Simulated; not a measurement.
Data:

ZrPbO$_{3}$:
Space group Pm-3m (No. 221); a = 4.1863 Å, b = 4.1863 Å, c = 4.1863 Å, α = 90.00°, β = 90.00°, γ = 90.00°

| atom | site | symmetry | x | y | z |
|---|---|---|---|---|---|
| Pb | 1a | m-3m | 0.0000 | 0.0000 | 0.0000 |
| Zr | 1b | m-3m | 0.5000 | 0.5000 | 0.5000 |
| O | 3c | 4/mm.m | 0.0000 | 0.5000 | 0.5000 |

This is the PBE-relaxed structure.

Problem. All from PBE in a plane-wave PAW code, unless another level is named. Give the electron effective mass.

Solution. 0.20, 0.35, 0.35 mₑ (principal values).

Problem. And the smallest direct gap on the standard path?

Solution. 2.44 eV.

Problem. What about the band gap?

Solution. 2.33 eV (indirect).

Problem. And the valence-band maximum?

Solution. at M.

Problem. What about the conduction-band minimum?

Solution. at X (3 equivalent valleys).

The cell is a constructed one: a structure type filled with these elements; the Crystallography Open Database copy checked does not list it. COD files the formula under space group No. 38, 55, so this cell is another polymorph or a model. Whether it is the stable phase at ambient conditions was not checked. The cell was relaxed with PBE under the symmetry of its start; whether a distortion lowers the energy is not shown. The run is not spin-polarised. Scalar-relativistic: spin–orbit coupling is off unless named, which matters more the heavier the elements.

Potentials: the later of the program's two PAW sets.
